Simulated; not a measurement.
Ge:
Space group P6₃/mmc (No. 194); a = 3.9976 Å, b = 3.9976 Å, c = 6.5941 Å, α = 90.00°, β = 90.00°, γ = 120.00°

| atom | site | symmetry | x | y | z |
|---|---|---|---|---|---|
| Ge | 4f | 3m. | 0.6667 | 0.3333 | 0.0629 |

Relaxed with PBEsol.

Task: Decompose the optical modes at the zone centre into irreducible representations, and say which are infrared and Raman allowed.

Result: Point group 6/mmm: Γ_opt = A1g + B1g + B2u + E1g + E2g + E2u. Infrared: none. Raman: A1g, E1g, E2g.

Task: Assign frequencies (DFPT, DFT-PBEsol with PAW potentials).

Result: E2u 51, B1g 210, B2u 234, E2g 272, A1g 284, E1g 285 cm⁻¹.

Subscripts of B labels follow the axes of the standard setting.

Space group P6_3/mmc. The first step of the workflow began from a Materials Project structure, measured or hypothetical; the Crystallography Open Database copy checked does not list it. It is not the phase usual at ambient conditions (space group No. 227). The PBEsol relaxation kept the symmetry of its start; its stability against distortions is not shown here. As this level gives no gap, phonon frequencies hold no LO–TO term and depend on the k-mesh and smearing (Fermi–Dirac, 0.1 eV here).

Potentials: the earlier of the program's two PAW sets. The files were generated under PBE; for other functionals the program regenerates the frozen cores, and for LDA and PBEsol the local potential too.
